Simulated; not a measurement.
The relaxed structure here is a generated cell of SnTe: the first start was made by a random draw of sites in a space group, and the end was not matched to a known phase here, so it may be hypothetical. Known forms of SnTe include space group No. 225.

A relaxed structure of SnTe. Space group P-6m2 (No. 187), AFLOW prototype AB_hP2_187_d_a (B_h, as in WC). Computed with r2SCAN (plane waves to 500 eV, PAW, scalar-relativistic).

```cif
data_SnTe
_chemical_formula_sum 'Sn1 Te1'
_space_group_name_H-M_alt 'P-6m2'
_space_group_IT_number 187
_space_group_name_Hall 'P -6 2'
_cell_length_a 4.23934
_cell_length_b 4.23934
_cell_length_c 4.15557
_cell_angle_alpha 90.000
_cell_angle_beta 90.000
_cell_angle_gamma 120.000
loop_
_atom_site_label
_atom_site_type_symbol
_atom_site_symmetry_multiplicity
_atom_site_Wyckoff_symbol
_atom_site_fract_x
_atom_site_fract_y
_atom_site_fract_z
_atom_site_occupancy
Sn1 Sn 1 f 0.66667 0.33333 0.50000 1
Te1 Te 1 a 0.00000 0.00000 0.00000 1
```

```json
{
  "volume_per_atom": "32.34 Å³",
  "density": "6.32 g/cm³",
  "band_gap": "zero (metallic)",
  "Density of states at the Fermi level": "about 0.43 states/eV/atom (0.05 eV Fermi–Dirac broadening, 11×13×13 k-mesh)",
  "shortest_distances": "Sn–Te 3.21 Å",
  "k-mesh": "11×13×13 (the 11 is along c, the 13s in the hexagonal plane)"
}
```

No spin polarisation in the result.

The run could not lose the symmetry of its start: the end is stationary, and may be a saddle point rather than a minimum.
